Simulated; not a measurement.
A scan (energy against volume; even scaling of the relaxed cell, symmetry kept) gave these values. Level of theory: PBEsol (plane waves to 420 eV, PAW, scalar-relativistic).

The bulk modulus at fixed cell shape B₀ (third-order Birch-Murnaghan fit) is 86.6 GPa. The pressure derivative B₀′ (fit) is 4.5 and the equilibrium volume of the fit is 20.99 Å³/atom.

**Question.** Of these crystals, all scanned alike, which one is it?
(A) LaSi₂ (space group I4_1/amd)
(B) Co₂N (space group Pnnm)
(C) Al₄W (space group Cm)
(D) CuI (wurtzite)

**Answer.** A, LaSi₂ (space group I4_1/amd). The others have, for the bulk modulus at fixed cell shape: Al4W 124 GPa, CuI 49.1 GPa, Co2N 283 GPa

Al4W is run without spin polarisation. All were relaxed with their symmetry unable to fall. Co2N is run without spin polarisation. CuI is run without spin polarisation. LaSi2 is run without spin polarisation. Spin-orbit coupling is left out. This is one of several known forms of CuI; the measured ambient cells at hand have space group No. 156 or 216. This structure of Al4W comes from the Materials Project and wasn't matched to a measured cell, so whether it has been observed is unchecked. With the shape held, the modulus is that of even scaling; a crystal free to change shape is softer.

(Under strain, the slope of the energy per volume gives the stress and its curvature an elastic modulus.)
